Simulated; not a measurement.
# BiSBr in 7 trial structures

BiSBr was placed in 7 structures, taken from a database of computed structures, borrowed from other compounds or built from prototypes, and relaxed with PBEsol and then r2SCAN+rVV10, symmetry kept. Energies are static, from a final single point; gaps are the least over its mesh and special points. Computed values for non-magnetic cells; some structures come from databases, others from prototypes and may be hypothetical.

| start | ends in | volume (Å³/atom) | energy, r2SCAN+rVV10 (meV/atom) | gap, r2SCAN+rVV10 (eV) | shaken (PBEsol) |
| --- | --- | --- | --- | --- | --- |
| CrClO type (No. 59) | Pmmn | 30.93 | 155 | 1.39 | returns (6 atoms) |
| CaClF type (No. 129) | P4/nmm | 25.05 | 355 | 0.54 | falls 289 meV |
| AlClO type (No. 59) | Pmmn | 30.93 | 155 | 1.39 | returns (6 atoms) |
| YOF type (No. 166) | R-3m | 29.56 | 101 | 1.78 | returns (6 atoms) |
| LiBeP type (No. 129) | P4/nmm | 26.41 | 76 | 0.45 | falls 56 meV |
| database cell Pnma (12 atoms) | Pnma | 27.37 | 0 | 2.31 | not tested |
| LiBC type (No. 194) | P6_3/mmc | 24.17 | 1070 | metal | falls 762 meV |

Energies count from the lowest cell; the last column tells what a randomly displaced small cell does when relaxed without symmetry, which tests only the distortions that fit it.

Of the symmetric cells the lowest is the one started from database cell Pnma (12 atoms), which ends in Pnma (No. 62), 76 meV an atom below the next (LiBeP type (No. 129)). With PBEsol some shaken cells land within 15 meV an atom of the lowest symmetric one. Other structures, not tried here, could lie lower.

The start from CrClO type (No. 59) relaxes into the same structure as AlClO type (No. 59). The falls are PBEsol's, in meV an atom on the shaken cell's own mesh; a cell that falls isn't a minimum, and its place in the table may change once it distorts.

The cells in order of energy (the first three):
- database cell Pnma (12 atoms): Pnma, 27.37 Å³ an atom. Bi is surrounded by 3 S at 2.61–2.73 Å and 2 Br at 3.04 Å; S is surrounded by 3 Bi at 2.61–2.73 Å; Br is surrounded by 2 Bi at 3.04 Å.
- LiBeP type (No. 129): P4/nmm, 26.41 Å³ an atom. Bi has 4 S at 2.75 Å and 5 Br at 3.28–3.47 Å; S has 4 Bi at 2.75 Å; Br has 5 Bi at 3.28–3.47 Å.
- YOF type (No. 166): R-3m, 29.56 Å³ an atom. Around Bi lie 4 S at 2.78–2.79 Å and 3 Br at 3.13 Å; around S lie 4 Bi at 2.78–2.79 Å; around Br lie 3 Bi at 3.13 Å.

The lowest symmetric cell:
```yaml
crystal:
  lattice:
    - [8.23254, 0.00000, 0.00000]
    - [0.00000, 4.06100, 0.00000]
    - [0.00000, 0.00000, 9.82422]
  atoms:
    - { symbol: Bi, position: [0.86356, 0.25000, 0.86800] }
    - { symbol: Bi, position: [0.13644, 0.75000, 0.13200] }
    - { symbol: Bi, position: [0.36356, 0.25000, 0.63200] }
    - { symbol: Bi, position: [0.63644, 0.75000, 0.36800] }
    - { symbol: S, position: [0.83431, 0.75000, 0.05148] }
    - { symbol: S, position: [0.66569, 0.25000, 0.55148] }
    - { symbol: S, position: [0.33431, 0.75000, 0.44852] }
    - { symbol: S, position: [0.16569, 0.25000, 0.94852] }
    - { symbol: Br, position: [0.98865, 0.25000, 0.32545] }
    - { symbol: Br, position: [0.51135, 0.75000, 0.82545] }
    - { symbol: Br, position: [0.48865, 0.25000, 0.17455] }
    - { symbol: Br, position: [0.01135, 0.75000, 0.67455] }
```

Spin-orbit coupling is left out; in compounds of Pb, Bi, Tl or Hg it can lower a gap by up to about 1 eV, split its edges or invert the bands.

Wall-clock times with 6 to 12 atoms in the input: r2SCAN+rVV10 single point (7 runs), 15 to 49 s each; PBEsol relaxation (13 runs), 18 s to 9.9 min each; r2SCAN+rVV10 relaxation (7 runs), 59 s to 2.8 min each. They ran on 2 to 4 threads of various Arm Neoverse and Intel Xeon processors. Launch command of the longest: `dft run input.yaml --threads 2 --pin off --max-ram 2211MiB --backend cpu --events-out ev --progress --plain --runs-dir out`. This isn't a like-for-like benchmark. The hosts were shared, and the program was a development build.
